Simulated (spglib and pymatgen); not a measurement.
Simulated powder pattern, Co Kα, λ = 1.79026 Å (kinematic, ideal powder, no thermal factors, no anomalous dispersion; the 14 strongest lines at most, above 1 %, up to 2θ = 90°):

```csv
2θ (°),I/Imax (%)
31.78,100
36.86,45
53.11,39
63.24,43
66.40,11
78.44,6.5
87.10,19
89.97,16
```

Problem. To which candidate does the pattern belong?
A) CdTe, F-43m (No. 216), a = b = c = 6.5642 Å, α = β = γ = 90.00°
B) TiTe2, P-3m1 (No. 164), a = b = 3.8242 Å, c = 6.7183 Å, α = β = 90.00°, γ = 120.00°
C) BeSe, F-43m (No. 216), a = b = c = 5.1679 Å, α = β = γ = 90.00°
D) BeTe, F-43m (No. 216), a = b = c = 5.6629 Å, α = β = γ = 90.00°

Solution. D, BeTe, F-43m (No. 216), a = b = c = 5.6629 Å, α = β = γ = 90.00°

Other candidates: CdTe, DFT-relaxed, Materials Project mp-406; TiTe2, DFT-relaxed, Materials Project mp-1907; BeSe, DFT-relaxed, Materials Project mp-1541.

The structure is the DFT-relaxed one (GGA, GGA+U or r2SCAN) of Materials Project entry mp-252. Analysis: spglib and pymatgen, 0.01 Å.
